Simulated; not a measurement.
The relaxed structure here is a generated cell of Si2Mo: the first start was made by placing the elements on the sites of a structure type, and the end was not matched to a known phase here, so it may be hypothetical. Known forms of Si2Mo include space group No. 139.

A relaxed structure of Si₂Mo. Level of theory: r2SCAN (plane waves to 500 eV, PAW, scalar-relativistic).

```cif
data_Mo2Si4
_chemical_formula_sum 'Si4 Mo2'
_space_group_name_H-M_alt 'P 1'
_space_group_IT_number 1
_cell_length_a 3.41521
_cell_length_b 3.41521
_cell_length_c 9.07809
_cell_angle_alpha 90.000
_cell_angle_beta 90.000
_cell_angle_gamma 120.000
loop_
_space_group_symop_operation_xyz
  'x, y, z'
loop_
_atom_site_label
_atom_site_type_symbol
_atom_site_fract_x
_atom_site_fract_y
_atom_site_fract_z
_atom_site_occupancy
Si1 Si 0.33333 0.66667 0.01119 1
Si2 Si 0.66667 0.33333 0.51119 1
Si3 Si 0.00000 0.00000 0.16334 1
Si4 Si 0.00000 0.00000 0.66334 1
Mo1 Mo 0.33333 0.66667 0.32547 1
Mo2 Mo 0.66667 0.33333 0.82547 1
```

**Question.** Find the space group and the Wyckoff positions (tolerance 0.01 Å).

**Answer.** Space group P6₃mc (No. 186); a = b = 3.4152 Å, c = 9.0781 Å, α = β = 90.00°, γ = 120.00°

```
atom  site  symmetry       x       y       z
----  ----  --------  ------  ------  ------
Si      2b       3m.  0.3333  0.6667  0.0112
Si      2a       3m.  0.0000  0.0000  0.1633
Mo      2b       3m.  0.3333  0.6667  0.3255
```

**Question.** Give the shortest distances between elements (the closest pairs, up to four, under 3.6 Å).

**Answer.** Si–Si 2.41 Å; Mo–Si 2.46 Å; Mo–Mo 3.42 Å.

```yaml
volume_per_atom: 15.28 Å³
band_gap: no gap (metallic)
Density of states at the Fermi level: about 0.41 states/eV/atom (0.05 eV Fermi–Dirac broadening, 16×16×5 k-mesh)
```

No spin polarisation in the result.

The run could not lose the symmetry of its start, so the end can be a saddle point.
